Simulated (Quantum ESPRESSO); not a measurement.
Field gradients of CsBe₂BO₃F₂ from the PAW reconstruction of the field gradient on a scalar-relativistic PBE ground state (a modified build of Quantum ESPRESSO, JTH datasets), 22.5 Ha, k-mesh 6×6×6 through Γ:

```
Be2CsBF2O3
1.0
    2.24127     1.29399     7.37185
   -2.24127     1.29399     7.37185
    0.00000    -2.58799     7.37185
Cs Be B O F
1 2 1 3 2
Direct
  0.00000   0.00000   0.00000
  0.80807   0.80807   0.80807
  0.19193   0.19193   0.19193
  0.50000   0.50000   0.50000
  0.19133   0.80867   0.50000
  0.50000   0.19133   0.80867
  0.80867   0.50000   0.19133
  0.73762   0.73762   0.73762
  0.26238   0.26238   0.26238
```
The cell comes from the Materials Project (a computed structure). It is CsBe2BO3F2 in R32; whether this form has been observed was not checked. Stability against distortions was not tested. Forces on the atoms reach 0.12 eV/Å at this level.

Vzz is the sum of three terms, each taken along its main axis: the smooth valence density, the ions (nucleus and frozen core) with the augmentation charges of all other spheres, and the all-electron minus smooth density in the atom's own sphere. The split hangs on the datasets.  Cores are frozen. Against all-electron runs on small test molecules, this scheme's |Vzz| missed by +19 % on B, −2 to +6 % on O, −6 to +4 % (−29 % in KF) on F.

```csv
site,smooth valence density,ions and other spheres,own sphere,Vzz (a.u.)
B (atom 4),1.288,-1.114,(withheld),(withheld)
"O (atoms 5, 6, 7)",-0.287,0.443,(withheld),(withheld)
"F (atoms 8, 9)",-0.190,0.302,(withheld),(withheld)
```

Task: Fill in the missing entries.

Result: 
- B (atom 4), own sphere: 0.144
- B (atom 4), Vzz (a.u.): 0.317
- O (atoms 5, 6, 7), own sphere: 0.467
- O (atoms 5, 6, 7), Vzz (a.u.): 0.624
- F (atoms 8, 9), own sphere: 0.510
- F (atoms 8, 9), Vzz (a.u.): 0.622
